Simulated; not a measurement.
LiF:
```xyz
2
Lattice="0.0000 2.1551 2.1551 2.1551 0.0000 2.1551 2.1551 2.1551 0.0000" Properties=species:S:1:pos:R:3 pbc="T T T"
Li     0.0000     0.0000     0.0000
F      1.0775     1.0775     1.0775
```

x, y and z are the axes in which the lattice vectors are written.

Q: Give the proper piezoelectric stress tensor with relaxed ions from the unnamed program at the PBEsol level (PAW).

A: In C/m², rows x, y, z, Voigt columns; mesh uncertainty up to 0.00.
```
0.00  0.00  0.00  0.49  0.00  0.00
0.00  0.00  0.00  0.00  0.49  0.00
0.00  0.00  0.00  0.00  0.00  0.49
```

The elastic tensor of the same run (GPa):

```
66.0  48.5  48.5   0.0   0.0   0.0
48.5  66.0  48.5   0.0   0.0   0.0
48.5  48.5  66.0   0.0   0.0   0.0
 0.0   0.0   0.0  34.2   0.0   0.0
 0.0   0.0   0.0   0.0  34.2   0.0
 0.0   0.0   0.0   0.0   0.0  34.2
```

Q: Convert to strain constants d = e·S.

A: In pC/N:
```
 0.0   0.0   0.0  14.2   0.0   0.0
 0.0   0.0   0.0   0.0  14.2   0.0
 0.0   0.0   0.0   0.0   0.0  14.2
```

Space group F-43m (zinc blende). The start of the workflow was typed in or built on a structure type; neither database checked (COD, Materials Project) lists it. It is not the phase usual at ambient conditions (space group No. 225). Symmetry was held in the PBEsol relaxation; phonons on a q-mesh show no instability.

Potentials: the earlier of the program's two PAW sets. The files were generated under PBE; for other functionals the program regenerates the frozen cores, and for LDA and PBEsol the local potential too.
